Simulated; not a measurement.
Input for the program (plane-wave DFT, PAW):

```yaml
crystal:
  lattice:
    - [3.6357073275, 0.0, 0.0]
    - [0.0, 3.6357073275, 0.0]
    - [0.0, 0.0, 4.2424896755]
  atoms:
    - { symbol: "Y", position: [0.0, 0.0, 0.0] }
    - { symbol: In, position: [0.5, 0.5, 0.5] }
basis:
  ecutwfc: 420
kpoints:
  mp_grid: { grid: [12, 12, 10] }
hamiltonian:
  xc: pbesol
scf:
  occupations: { method: gaussian, width: 0.1 }
output:
  forces: true
  stress: true
  eigenvalues: true
  write_density: true
  write_potential: true
  elf: true
  volumetric_format: npy
```

Run as
```bash
dft run input.yaml --threads 1 --pin off --max-ram 1331MiB --backend cpu --events-out ev --progress --plain --runs-dir out
```

The calculation used an electronic-structure code, DFT PBEsol, scalar-relativistic, plane waves, PAW.

Abridged output:

```
Pseudopotentials: kind: paw
Pseudopotential: Y, paw, valence charge 11, recommended cutoff 420 eV (normal)
Pseudopotential: In, paw, valence charge 13, recommended cutoff 420 eV (normal)
Functional definition: PBEsol
Crystal: 2 atoms, lattice volume = 56.079 Å³
Basis set: ecut = 420 eV, 1095 PW (Γ), exchange–correlation on 50×50×60 points (8 copies of the dense FFT grid, shifted against one another)
Bands: 16, of which v1, the nominal top of the filled ones, is band 12 counted from 1 (11 counted from 0)
Symmetry: 16 space group operations
Space group: P4/mmm (ITA 123), of the structure as read, at distance tolerance 3.8e-5 Å
k-points: 168 of 1440
Initial density: superposition of atomic densities (neutral atoms: chi_scale 0, normalization atom), corrected by the library's trained network
Initial wavefunctions: pseudopotential atomic-orbital guess
Functional: x = pbesol(κ = 0.804, μ = 0.12345679), c = pbesol(β = 0.046)
SCF iter   1: F=—  HF=-9321.518944 eV  |F-HF|=—  |Δ(HF+E_count)|=         —  Δρ=4.23e-3  dr2=2.02e-2  ethr=1.77e-3  ⟨swp⟩=5.9  Hψ=13420  notcnv=0
SCF iter   2: F=—  HF=-9321.513505 eV  |F-HF|=—  |Δ(HF+E_count)|=   5.44e-3  Δρ=2.14e-3  dr2=6.40e-3  ethr=8.43e-5  ⟨swp⟩=1.0  Hψ=4035  notcnv=0
SCF iter   3: F=—  HF=-9321.511833 eV  |F-HF|=—  |Δ(HF+E_count)|=   1.67e-3  Δρ=4.50e-4  dr2=2.45e-4  ethr=2.67e-5  ⟨swp⟩=2.3  Hψ=3464  notcnv=0
SCF iter   4: F=—  HF=-9321.511773 eV  |F-HF|=—  |Δ(HF+E_count)|=   6.06e-5  Δρ=1.13e-4  dr2=1.23e-5  ethr=1.02e-6  ⟨swp⟩=2.7  Hψ=4193  notcnv=0
SCF iter   5: F=—  HF=-9321.511765 eV  |F-HF|=—  |Δ(HF+E_count)|=   7.45e-6  Δρ=3.67e-5  dr2=1.43e-6  ethr=5.12e-8  ⟨swp⟩=2.4  Hψ=3739  notcnv=0
SCF iter   6: F=-9321.511765 eV  HF=-9321.511765 eV  |F-HF|=1.04e-8  |Δ(HF+E_count)|=   3.49e-7  Δρ=7.94e-6  dr2=3.68e-8  ethr=4.17e-10  ⟨swp⟩=6.2  Hψ=16674  notcnv=0
the search or the solves at the SCF's close seem to have found levels that the self-consistency loop had missed (the run counts 2). By its estimate they hold under 1e-12 electrons; where the run keeps them, the occupations were computed again with them
SCF 1 converged in 6 iterations: F = -9321.511765 eV  dr2 = 3.68e-8
SCF converged after 6 iterations
Free energy (F): -9321.511765 eV
Harris-Foulkes:  -9321.511765 eV  (|F-HF|=1.04e-8)
Internal energy: -9321.505304 eV  (E = F + TS)
E sigma→0 (E₀):  -9321.508535 eV
Entropy (-TS):   -0.006461 eV (-3.230 meV/atom)
Fermi energy:    10.308870 eV
--- Per-component energies (eV) ---
  E_band       = -135.155948
  E_kinetic    = 546.731137
  E_local      = -1687.110395  (includes V_loc(G=0)·N_el)
  E_nonlocal   = 418.263702
  E_hartree    = 620.236932
  E_xc         = -385.328158
  E_vxc        = -298.192769  (∫ρ·V_xc dr)
  E_paw        = -6856.020721  (= ΣΔE_a)
  E_vpaw       = -355.321204  (= ΣTr[D̂ρ^β])
  E_aug_tail   = 0.000027  (compensation charges beyond the density's cutoff)
  E_ewald      = -1978.662504
  E_core_change = 0.384675  (= ΣΔE_core)
  E_smearing   = -0.006461  (= −TS)
--- Forces (eV/Å), atoms counted from 1 ---
  atom   1  Y      0.00000000     0.00000000     0.00000000
  atom   2  In     0.00000000     0.00000000     0.00000000
--- Stress (GPa, compression-positive) ---
       -5.304026       0.000000       0.000000
        0.000000      -5.304026       0.000000
        0.000000       0.000000      -4.866055
  P = ⅓ Tr σ = -5.1580 GPa (-51.580 kbar)
--- Band table (eV; the first three rows and the last of 168) ---
  k-point 0: bands = ["-32.6608", "-12.6835", "-12.5339", "-12.5339", "-3.9814", "-3.9063", "-3.8532", "-3.8532", "-3.8367", "2.5347", "9.8429", "10.1090", "11.5188", "13.4875", "13.4875", "14.1437"]
  k-point 1: bands = ["-32.6605", "-12.6904", "-12.5337", "-12.5337", "-3.9808", "-3.9015", "-3.8529", "-3.8529", "-3.8365", "2.6309", "9.4335", "10.1243", "11.6658", "12.9955", "12.9955", "14.2018"]
  k-point 2: bands = ["-32.6599", "-12.7083", "-12.5331", "-12.5331", "-3.9794", "-3.8889", "-3.8522", "-3.8522", "-3.8359", "2.9109", "8.5267", "10.1655", "12.0160", "12.4123", "12.4123", "14.1999"]
  k-point 167: bands = ["-32.6217", "-12.7683", "-12.7683", "-12.6856", "-3.9387", "-3.8988", "-3.8988", "-3.7605", "-3.7255", "7.8385", "8.0925", "8.0946", "8.0946", "13.7547", "14.0005", "14.0005"]
```

The run converged.

The PBEsol single point behind this (2 atoms in its input) took 20 s (wall time) on one thread (processor not recorded). The program was a development build.
